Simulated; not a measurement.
## Structures of ZnCd: which is lowest?

Plane-wave DFT with scalar-relativistic PAW potentials, cutoff 420 eV, Γ-centred meshes chosen by cell and gap, Gaussian smearing with energies taken to zero width. Every cell was relaxed (cell and atoms) in a run of its own, within the symmetry of its start. Functional: PBEsol.

Relaxed structures (starts from databases or built by putting these elements on another compound's sites):
A. P6_3/mmc, 4 atoms in the computed cell, a = 3.032 Å, c = 8.941 Å; sites (symmetry × multiplicity) Zn -3m. × 2, Cd -6m2 × 2; start: built
B. Pm-3m, 2 atoms in the computed cell, a = 3.296 Å; sites (symmetry × multiplicity) Cd m-3m × 1, Zn m-3m × 1; start: built
C. P4/mmm, 2 atoms in the computed cell, a = 2.944 Å, c = 4.102 Å; sites (symmetry × multiplicity) Zn 4/mmm × 1, Cd 4/mmm × 1; start: built

Rank them by energy. Could pressure change the order?

| structure | group | E − E(lowest) (meV/atom) | V (Å³/atom) | gap on mesh (eV) |
| --- | --- | --- | --- | --- |
| C | P4/mmm | 0.0 | 17.77 | 0.00 |
| A | P6_3/mmc | 11.7 | 17.79 | 0.00 |
| B | Pm-3m | 53 | 17.91 | 0.00 |

C is lowest, 12 meV/atom under A. The two lowest differ in volume by under 3 %, too little for a first-order estimate of what pressure does to that pair (other pairs aren't weighed here); with rigid cells even 3 % in favour of the higher one would need about 4 GPa. Other structures may lie lower than all of these, and vibrations aren't counted.

Run times: 3 timed runs behind this (PBEsol cell relaxation; inputs of 2 to 4 atoms) needed 9.9 s to 3.4 min of wall time each, on one thread (processor not recorded). The program was a development build.
